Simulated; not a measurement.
Unnamed-code input:

Unnamed-code input:
```yaml
crystal:
  lattice:
    - [-2.1238650192, 2.1238650192, 5.2759040481]
    - [2.1238650192, -2.1238650192, 5.2759040481]
    - [2.1238650192, 2.1238650192, -5.2759040481]
  atoms:
    - { symbol: La, position: [0.0, 0.0, 0.0] }
    - { symbol: Ga, position: [0.6195452386, 0.6195452386, 0.0] }
    - { symbol: Ga, position: [0.3804547614, 0.3804547614, 0.0] }
    - { symbol: Ga, position: [0.75, 0.25, 0.5] }
    - { symbol: Cu, position: [0.25, 0.75, 0.5] }
kpoints:
  mp_grid: { grid: [14, 14, 14] }
  band_path:
    path:
      - [[0.0, 0.0, 0.0], [0.0, 0.0, 0.5], [0.25, 0.25, 0.25], [0.0, 0.5, 0.0], [0.0, 0.0, 0.0], [0.5, 0.5, -0.5], [0.2905135272, 0.7094864728, -0.2905135272]]  # Γ-X-P-N-Γ-M-S
      - [[-0.2905135272, 0.2905135272, 0.2905135272], [0.0, 0.0, 0.0]]  # S_0-Γ
      - [[0.0, 0.0, 0.5], [-0.0810270544, 0.0810270544, 0.5]]  # X-R
      - [[0.5, 0.5, -0.0810270544], [0.5, 0.5, -0.5]]  # G-M
    npoints: 12
hamiltonian:
  xc: r2scan
  pseudopotentials: { paw: { folder: ./paw }, kind: paw }
scf:
  n_extra_bands: 10
  convergence: { dr2_threshold: 0.0000000001 }
  occupations: { method: gaussian, width: 0.1 }
checkpoint: { write: metal.run }
output:
  forces: true
  stress: true
  eigenvalues: true
  cutoff_correction: 700 eV
  dos:
    e_range: [-15.0, 12.0]
    de: 0.05
    nscf_kmesh: { grid: [21, 21, 21] }
    projected: { site_lists: { cell: [Cu, Ga, La] } }
```

Output (shortened):

```
basis.fft_grid_basis auto: the FFT boxes are laid along the combinations [[1, 0, 1], [0, 1, 1], [0, 0, 1]] of the cell's own vectors, 4.248, 4.248 and 6.071 Å …
La: projections on atomic orbitals take those of the free atom [Kr 4d10] 4f0 5s2 5p6 5d1 6s2, of charge +0.00 (hamiltonian.pseudopotentials.projection_atoms) …
Pseudopotentials: kind: paw
Pseudopotential: La, paw, valence charge 11
Pseudopotential: Ga, paw, valence charge 13
Pseudopotential: Cu, paw, valence charge 19
Functional definition: r2SCAN
Crystal: 5 atoms, lattice volume = 95.194 Å³
Basis set: ecut = 500 eV, 2395 PW (Γ), FFT grids on a1+a3, a2+a3, a3, exchange–correlation on 128×128×180 points (64 copies of the dense FFT grid, shifted against one another)
Bands: 45, of which v1, the nominal top of the filled ones, is band 35 counted from 1 (34 counted from 0)
Symmetry: 8 space group operations
Space group: I-4m2 (ITA 119), of the structure as read, at distance tolerance 4.6e-5 Å
k-points: 244 of 2744 (time reversal used)
PAW frozen core: La, regenerated for the run's functional
PAW frozen core: Ga, regenerated for the run's functional
PAW frozen core: Cu, regenerated for the run's functional
Initial density: superposition of atomic densities (chi_scale 0.1, normalization cell, long waves kept (reshape's long-wave potential 0.00 eV rms))
Initial wavefunctions: pseudopotential atomic-orbital guess
Eigensolver: davidson
Functional: x = r2scan, c = r2scan; τ floored in thin density (d = 2e-4 eV/Å³)
SCF iter   1: F=—  HF=-24278.301642 eV  |F-HF|=—  |Δ(HF+E_count)|=         —  Δρ=6.17e-1  dr2=3.60e2  dr2_τ=1.31e0  ethr=3.10e-3  ⟨swp⟩=5.9  Hψ=37718  notcnv=0
all-band conjugate gradients solve this SCF's bands
preconditioner: auto → Kerker (q_TF=auto, 2.586 Å⁻¹)
SCF iter   2: F=—  HF=-24322.305041 eV  |F-HF|=—  |Δ(HF+E_count)|=    4.40e1  Δρ=4.35e-1  dr2=9.91e1  dr2_τ=2.19e0  ethr=3.10e-3  ⟨swp⟩=7.4  Hψ=47551  notcnv=0  defer=383
SCF iter   3: F=—  HF=-24275.218629 eV  |F-HF|=—  |Δ(HF+E_count)|=    4.71e1  Δρ=2.21e-1  dr2=2.85e1  dr2_τ=1.94e-1  ethr=3.10e-3  ⟨swp⟩=4.2  Hψ=36239  notcnv=0  defer=1302
SCF iter   4: F=—  HF=-24270.854867 eV  |F-HF|=—  |Δ(HF+E_count)|=    4.36e0  Δρ=1.10e-1  dr2=8.17e0  dr2_τ=3.88e-2  ethr=3.10e-3  ⟨swp⟩=4.2  Hψ=27378  notcnv=0  defer=1339
SCF iter   5: F=—  HF=-24270.609361 eV  |F-HF|=—  |Δ(HF+E_count)|=   2.46e-1  Δρ=7.23e-2  dr2=3.57e0  dr2_τ=2.74e-3  ethr=3.10e-3  ⟨swp⟩=5.0  Hψ=27808  notcnv=0  defer=907
SCF iter   6: F=—  HF=-24269.920886 eV  |F-HF|=—  |Δ(HF+E_count)|=   6.88e-1  Δρ=1.56e-2  dr2=2.74e-1  dr2_τ=2.48e-3  ethr=3.10e-3  ⟨swp⟩=3.6  Hψ=17105  notcnv=0  defer=853
SCF iter   7: F=—  HF=-24269.889046 eV  |F-HF|=—  |Δ(HF+E_count)|=   3.18e-2  Δρ=5.28e-3  dr2=2.61e-2  dr2_τ=7.07e-4  ethr=3.98e-4  ⟨swp⟩=3.0  Hψ=17840  notcnv=0  defer=760
SCF iter   8: F=—  HF=-24269.886095 eV  |F-HF|=—  |Δ(HF+E_count)|=   2.95e-3  Δρ=1.40e-3  dr2=1.29e-3  dr2_τ=8.85e-5  ethr=3.78e-5  ⟨swp⟩=4.0  Hψ=21665  notcnv=0  defer=760
SCF iter  18: F=-24269.885220 eV  HF=-24269.885220 eV  |F-HF|=0.00e0  |Δ(HF+E_count)|=  2.07e-10  Δρ=2.41e-7  dr2=5.22e-11  dr2_τ=5.57e-13  ethr=1.00e-12  ⟨swp⟩=12.8  Hψ=57167  notcnv=0
SCF 1 converged in 18 iterations: F = -24269.885220 eV  dr2 = 5.22e-11
NSCF: frozen V_eff on 112 k-points
NSCF: frozen V_eff on 726 k-points
WARN: pass on a band path, mesh or list of k-points …
SCF converged after 18 iterations
Free energy (F): -24269.885220 eV
Harris-Foulkes:  -24269.885220 eV  (|F-HF|=0.00e0)
Internal energy: -24269.878649 eV  (E = F + TS)
E sigma→0 (E₀):  -24269.881935 eV
Entropy (-TS):   -0.006571 eV (-1.314 meV/atom)
Estimated correction to a cutoff of 700 eV: -0.004951 eV
Fermi energy:    12.133041 eV
--- Per-component energies (eV) ---
  E_band       = -542.695349
  E_kinetic    = 780.767400
  E_local      = -10280.785522  (includes V_loc(G=0)·N_el)
  E_nonlocal   = 706.415308
  E_hartree    = 5382.727589
  E_xc         = -371.421666
  E_vxc        = -424.231840  (∫ρ·V_xc dr)
  E_paw        = -13283.230052  (= ΣΔE_a)
  E_vpaw       = -2113.785921  (= ΣTr[D̂ρ^β])
  E_aug_tail   = 0.000513  (compensation charges beyond the density's cutoff)
  E_vtau       = 23.469548  (kinetic-family band-sum trace: ∫τ·v_τ [+ j·A + Jᵃ·Aᵃ] dr)
  E_ewald      = -7202.160139
  E_core_change = -2.192080  (= ΣΔE_core)
  E_smearing   = -0.006571  (= −TS)
  E_closure    = 0.000000  (closes the sum)
  Σ components = -24269.885220   (vs F -24269.885220, Δ=0.00e0)
  [band-id]    e_kinetic+e_local+e_nonlocal+2·e_hartree+e_vxc+e_vpaw+e_augmentation_tail+e_vtau = -542.695338   (vs E_band -542.695349, Δ=1.14e-5)
--- Forces (eV/Å), atoms counted from 1 ---
  atom   1  La     0.00000000     0.00000000     0.00000000
  atom   2  Ga     0.00000000     0.00000000    -0.00016733
  atom   3  Ga     0.00000000     0.00000000     0.00016733
  atom   4  Ga     0.00000000     0.00000000     0.00000000
  atom   5  Cu     0.00000000     0.00000000     0.00000000
  max |Σ_I F_I| component: 2.43e-17 eV/Å
--- Stress (GPa, compression-positive) ---
       -0.000552       0.000000       0.000000
        0.000000      -0.000552       0.000000
        0.000000       0.000000       0.001602
  P = ⅓ Tr σ = 0.0002 GPa (0.002 kbar)
  The stress holds the Pulay correction. Without it, at fixed plane waves, as pw.x and ABINIT print it: P = -0.0590 GPa
  The stress includes an estimate of the error left by incomplete SCF convergence (largest component 0.0000 GPa).
--- Band table (eV; the first three rows and the last of 244) ---
  k-point 0: bands = ["-104.5304", "-60.3521", "-60.3521", "-60.3477", "-21.6525", "-5.0844", "-4.8772", "-4.8772", "-3.3403", "-3.3403", "-3.3347", "-3.3183", "-3.2858", "-3.0620", "-2.9443", "-2.9443", "-2.9393", "-2.9358", "-2.9167", "-2.8763", "-2.8473", "-2.8473", "-2.7669", "1.5035", "6.6690", "6.8951", "8.8611", "8.8611", "9.0669", "9.2935", "9.4199", "10.1097", "10.1097", "11.5446", "12.0766", "13.3264", "13.3264", "14.5915", "14.5943", "14.5943", "14.5977", "14.9761", "15.3174", "15.4251", "15.4251"]
  k-point 1: bands = ["-104.5304", "-60.3521", "-60.3521", "-60.3477", "-21.6507", "-5.0792", "-4.9000", "-4.8911", "-3.3528", "-3.3490", "-3.3287", "-3.3004", "-3.2827", "-3.0634", "-2.9680", "-2.9509", "-2.9323", "-2.9262", "-2.9163", "-2.8738", "-2.8441", "-2.8404", "-2.7666", "1.6086", "6.5912", "6.9585", "8.8325", "8.8520", "8.9574", "9.2995", "9.4151", "9.7400", "10.2078", "11.4884", "12.6854", "12.8107", "13.4920", "14.5657", "14.5851", "14.5892", "14.6006", "14.9157", "15.0162", "15.4223", "15.5112"]
  k-point 2: bands = ["-104.5304", "-60.3521", "-60.3521", "-60.3477", "-21.6457", "-5.0655", "-4.9579", "-4.9296", "-3.3641", "-3.3608", "-3.3240", "-3.2786", "-3.2712", "-3.0707", "-3.0007", "-2.9556", "-2.9305", "-2.9262", "-2.8999", "-2.8733", "-2.8381", "-2.8263", "-2.7647", "1.9099", "6.4155", "7.0549", "8.5228", "8.7488", "8.8356", "9.3152", "9.3976", "9.4381", "10.3669", "11.4027", "11.9090", "13.7389", "13.8555", "14.5091", "14.5490", "14.5673", "14.5940", "14.7604", "15.1927", "15.1990", "15.6933"]
  k-point 243: bands = ["-104.5304", "-60.3521", "-60.3521", "-60.3477", "-21.6516", "-5.1494", "-4.8720", "-4.8720", "-3.3623", "-3.3260", "-3.3260", "-3.2794", "-3.2575", "-3.1518", "-3.0118", "-3.0118", "-2.9739", "-2.9472", "-2.8822", "-2.8521", "-2.8066", "-2.8066", "-2.7473", "2.5700", "3.8438", "8.5940", "8.7777", "8.7777", "8.8599", "9.0705", "10.4513", "10.4513", "10.8351", "11.9918", "13.7239", "13.8212", "13.8212", "13.9815", "14.0964", "14.3272", "14.3272", "14.5884", "14.8661", "14.8661", "15.0320"]
  band table: 45 of 45 bands, residual norms ≤ 1.0e-3 eV
```

Cost: roughly 13 core-minutes on shared cores.

The first step of the workflow began from a Materials Project structure, measured or hypothetical; the Crystallography Open Database copy checked does not list it. COD files the formula under space group No. 107, so this cell is another polymorph or a model. With Ga and Cu taken as one species the cell has the higher symmetry I4/mmm, so it may be an ordered model of a mixed-site phase. Whether it is the stable phase at ambient conditions was not checked. The cell was relaxed with r²SCAN under the symmetry of its start; whether a distortion lowers the energy is not shown. The run is not spin-polarised. Axis ratios of metals converge slowly with the k-mesh, so a and c are less sure than the volume. Spin–orbit coupling is left out wherever it is not named.

Potentials: the earlier of the program's two PAW sets. The files were generated under PBE; for other functionals the program regenerates the frozen cores, and for LDA and PBEsol the local potential too.

The unnamed code is a plane-wave DFT program.
